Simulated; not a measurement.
Monolayer Ru (flat honeycomb-type, P6/mmm in the vacuum cell, 2 atoms) under equal strain ε along x and y, atoms relaxed, DFT-r²SCAN+D4 with PAW potentials. Strained cells keep size and symmetry, so buckling is not allowed; words on stability below refer to the unstrained layer.

| ε (%) | tension xx (N/m) |
|---|---|
| -4 | -9.30 |
| -2 | ? |
| 0 | 0.00 |
| 2 | 3.16 |
| 4 | 5.58 |

Fit the shown tensions and predict the withheld one.

A parabola gives σ = -0.04 + 185.7ε + (-1141)ε² N/m, whose slope estimates C11 + C12. At ε = -0.02 that is -4.21 N/m. The run itself gave -4.10 N/m.

The layer was typed in or built on a layer type; whether it exists free-standing was not checked. It is flat by the symmetry kept. The r²SCAN+D4 relaxation kept the symmetry of its start; its stability against distortions is not shown here. The workflow began spin-polarised and lost its moments. The pairwise dispersion correction was not fitted to metals.

Potentials: the later of the program's two PAW sets.
